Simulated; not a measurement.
Al2O3:
Space group Pbcn (No. 60); a = 7.018 Å, b = 4.798 Å, c = 4.939 Å, α = β = γ = 90.00°

```json
[
 {"atom": "Al", "site": "8d", "symmetry": "1", "x": "0.3907", "y": "0.2521", "z": "0.0310"},
 {"atom": "O", "site": "8d", "symmetry": "1", "x": "0.3459", "y": "0.1070", "z": "0.3980"},
 {"atom": "O", "site": "4c", "symmetry": ".2.", "x": "0.0000", "y": "0.0499", "z": "0.2500"}
]
```

Relaxed at zero pressure with r²SCAN (plane waves, PAW).

Task: The volume is raised by 3 % and shape and atoms relax at that volume. What pressure results, and how do the axes share the change?

Result: -7.1 GPa; a 1.0 %, b 1.0 %, c 1.0 %; the energy rises by 6 meV/atom.

Task: The gap sampled on the k-mesh is 6.56 eV before. And after?

Result: 6.21 eV.

Task: Give the new structure.

Result: 
Space group Pbcn (No. 60); a = 7.0874 Å, b = 4.8438 Å, c = 4.9894 Å, α = 90.00°, β = 90.00°, γ = 90.00°

| atom | site | symmetry | x | y | z |
|---|---|---|---|---|---|
| Al | 8d | 1 | 0.3913 | 0.2520 | 0.0301 |
| O | 8d | 1 | 0.3461 | 0.1068 | 0.3985 |
| O | 4c | .2. | 0.0000 | 0.0491 | 0.2500 |

The phase is kept; no other phase was compared at this pressure.

The first step of the workflow began from a Materials Project structure, measured or hypothetical; the Crystallography Open Database copy checked does not list it. It is not the phase usual at ambient conditions (space group No. 167). The r²SCAN relaxation kept the symmetry of its start; whether a distortion lowers the energy is not shown.

Potentials: the later of the program's two PAW sets.
